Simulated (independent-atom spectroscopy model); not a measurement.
## HoZn: microprobe k-ratios

Material: HoZn, density 8.563 g/cm³ (from a cell in the Crystallography Open Database). Simulated microprobe data: single-scattering Monte Carlo (8000 tracks, Dirac elastic cross sections, Joy-Luo stopping), k-ratios against notional pure-element standards, absorption on the way out, no fluorescence or Coster-Kronig feeding. H to Be give no line.

Beam 20 keV at normal incidence, take-off angle 52.5°.

```tsv
line	mass share (%)	k-ratio	k / mass fraction	escaping fraction	mean depth (nm)
Ho Lα	71.6	0.678	0.95	0.95	260
Zn Kα	28.4	0.308	1.09	0.95	240
```

Run: 0.49 s of CPU time on 1 thread of Intel(R) Xeon(R) Processor @ 2.60GHz (shared host), peak memory 0.87 GiB. The time includes the standards where they had not yet been cached.
